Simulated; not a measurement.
Rb2ScAgCl6 (space group Fm-3m)

```
Rb2ScAgCl6
1.0
    0.00000     5.11887     5.11887
    5.11887     0.00000     5.11887
    5.11887     5.11887     0.00000
Rb Sc Ag Cl
2 1 1 6
Direct
  0.75000   0.75000   0.75000
  0.25000   0.25000   0.25000
  0.00000   0.00000   0.00000
  0.50000   0.50000   0.50000
  0.75909   0.24091   0.24091
  0.24091   0.75909   0.75909
  0.24091   0.75909   0.24091
  0.75909   0.24091   0.75909
  0.24091   0.24091   0.75909
  0.75909   0.75909   0.24091
```

The volume is varied about the relaxed value V₀ at fixed cell shape. The atoms relax within the cell's symmetry.

The numbers are results of PBEsol (plane waves to 420 eV, PAW, scalar-relativistic), not measurements. k mesh 6×6×6 (Γ-centred), Fermi-Dirac smearing 0.05 eV. Compression counts positive. Rb2ScAgCl6 is run without spin polarisation. Rb2ScAgCl6 was relaxed with its symmetry unable to fall. This structure of Rb2ScAgCl6 comes from the Materials Project and wasn't matched to a measured cell, so whether it has been observed is unchecked.

At one point of the scan the stress tensor (GPa) is:

```
   0.69     0.00     0.00
   0.00     0.69     0.00
   0.00     0.00     0.69
```

Question: Which point is it?
(A) V/V₀ = 0.970
(B) V/V₀ = 0.980
(C) V/V₀ = 0.940
(D) V/V₀ = 0.990

Answer: B, V/V₀ = 0.980

(Under strain, the slope of the energy per volume gives the stress and its curvature an elastic modulus.)
